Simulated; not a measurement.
With r²SCAN (plane waves, PAW), GaN in the rock salt structure (Fm-3m) relaxes to a = 4.217 Å. Ga has 6 nearest neighbours from 2.11 Å (octahedral); N has 6 nearest neighbours from 2.11 Å (octahedral). Its formation energy from the elements is -0.17 eV/atom, with no fitted shifts.

It is gapped at this level: 1.16 eV (indirect). The valence maximum lies on the K–Γ line, 53 % of the way from K and the conduction minimum at X (3 equivalent valleys). HSE06 on the same cell gives 1.90 eV. Gap from r²SCAN with spin–orbit coupling: 1.16 eV. Electrons at the band edge weigh 0.19, 0.19, 0.46 mₑ (principal values). The hole mass is 0.28, 1.1, 4.0 mₑ (principal values).

The bulk modulus is 243 GPa. The relaxed-ion elastic constants in GPa are C11 = 369, C12 = 181, C44 = 235. The elastic constants imply a Debye temperature near 732 K. Bader charges are Ga +1.76, N -1.76 e.

This is a known high-pressure phase of the composition, computed here at zero pressure and temperature. The r²SCAN relaxation kept the symmetry of its start; whether a distortion lowers the energy is not shown. The references are the lowest solids computed at this level, not always the standard phases (solids in place of the gases). Scalar-relativistic: spin–orbit coupling is off unless named, which matters more the heavier the elements.

Potentials: the later of the program's two PAW sets.
